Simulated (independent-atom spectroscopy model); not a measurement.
X-ray reflectivity of GaP / Bi₂Se₃ / W / Al₂O₃ / GaN

Simulated: specular X-ray reflectivity by Parratt recursion with Névot-Croce roughness and Henke factors; no beam divergence or background; θ is the grazing angle of incidence, not 2θ. Photon energy 8047.8 eV; layers from the top.

```
 layer  density (g/cm³)  thickness (nm)  roughness of its top (nm)
   GaP             3.73            2.69                       0.25
Bi₂Se₃             6.61            4.32                       0.48
     W            18.99            7.86                        0.2
 Al₂O₃             3.53            9.99                       0.76
   GaN             6.15       substrate                       0.87
```

```
θ (°)  log₁₀ R
 0.09    -0.01
 0.13    -0.02
 0.17    -0.02
 0.21    -0.03
 0.25    -0.04
 0.29    -0.06
 0.33    -0.09
 0.37    -0.11
 0.41    -0.16
 0.45    -0.25
 0.49    -0.37
 0.53    -0.50
 0.57    -0.62
 0.61    -0.73
 0.65    -0.91
 0.69    -1.22
 0.73    -1.78
 0.77    -2.64
 0.81    -2.38
 0.85    -2.10
 0.89    -2.06
 0.93    -2.10
 0.97    -2.15
 1.01    -2.19
 1.05    -2.24
 1.09    -2.33
 1.13    -2.50
 1.17    -2.76
 1.21    -3.05
 1.25    -3.13
 1.29    -3.02
 1.33    -2.94
 1.37    -2.92
 1.41    -2.94
 1.45    -3.03
 1.49    -3.17
 1.53    -3.38
 1.57    -3.61
 1.61    -3.77
 1.65    -3.83
 1.69    -3.85
 1.73    -3.83
 1.77    -3.78
 1.81    -3.71
 1.85    -3.65
 1.89    -3.59
 1.93    -3.56
 1.97    -3.57
 2.01    -3.63
 2.05    -3.75
 2.09    -3.91
 2.13    -4.10
 2.17    -4.29
 2.21    -4.46
 2.25    -4.56
 2.29    -4.56
 2.33    -4.50
 2.37    -4.41
 2.41    -4.33
 2.45    -4.27
```

The reflectivity stays below one half from 0.49° on. Away from its ends the grid shows 4 minima deeper than 0.02 in log₁₀ R, and log₁₀ R is -4.3 at 2.45°.
